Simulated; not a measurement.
Problem. CdTe (CsCl type, space group No. 221) is relaxed with plane-wave PAW PBEsol. What lattice parameters of the conventional cell result?

Solution. a = 3.703 Å.

Problem. Is it a metal or does it have a gap at this level?

Solution. No gap at this level.

Space group Pm-3m (CsCl type). The start of the workflow was typed in or built on a structure type; neither database checked (COD, Materials Project) lists it. It is not the phase usual at ambient conditions (space group No. 216). The PBEsol relaxation kept the symmetry of its start. At this level the phase is mechanically unstable. Spin–orbit coupling is left out wherever it is not named.

Potentials: the earlier of the program's two PAW sets. The files were generated under PBE; for other functionals the program regenerates the frozen cores, and for LDA and PBEsol the local potential too.
